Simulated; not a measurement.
CdIn$_{2}$O$_{4}$:
```
CELL_PARAMETERS angstrom
      0.00000     4.59547     4.59547
      4.59547     0.00000     4.59547
      4.59547     4.59547     0.00000
ATOMIC_POSITIONS crystal
  In 0.12500 0.12500 0.12500
  In 0.62500 0.12500 0.12500
  In 0.12500 0.12500 0.62500
  In 0.12500 0.62500 0.12500
  O  0.36226 0.36226 0.36226
  O  0.33679 0.88774 0.88774
  O  0.36226 0.36226 0.91321
  O  0.88774 0.33679 0.88774
  O  0.91321 0.36226 0.36226
  O  0.88774 0.88774 0.88774
  O  0.36226 0.91321 0.36226
  O  0.88774 0.88774 0.33679
  Cd 0.50000 0.50000 0.50000
  Cd 0.75000 0.75000 0.75000
```

Relaxed with PBEsol. Special points in fractions of this cell's reciprocal vectors: Γ (0.000, 0.000, 0.000); X (0.500, 0.000, 0.500); U (0.625, 0.250, 0.625); K (0.375, 0.375, 0.750); L (0.500, 0.500, 0.500); W (0.500, 0.250, 0.750).

Problem. List the band energies nearest the valence-band maximum at these points for PBEsol in a plane-wave PAW code.

Solution. In eV from the valence-band maximum; about four levels below and three above (degenerate sets whole), none deeper than 8.9 eV; points with the same levels are listed once.

| k | below | above |
|---|---|---|
| Γ | -0.11 -0.11 -0.11 -0.06 -0.06 | 0.97 5.01 5.63 5.63 5.63 |
| X | -0.21 -0.21 -0.08 -0.08 | 4.49 4.49 5.99 5.99 |
| U | -0.51 -0.38 -0.20 -0.01 | 4.70 4.71 4.80 |
| L | -0.31 -0.31 0.00 0.00 | 3.69 3.86 5.93 |
| W | -0.57 -0.57 -0.13 -0.13 | 4.90 4.90 5.06 5.06 |

Space group Fd-3m (spinel). The PBEsol relaxation kept the symmetry of its start. Scalar-relativistic: spin–orbit coupling is off unless named, which matters more the heavier the elements.

Potentials: the later of the program's two PAW sets.
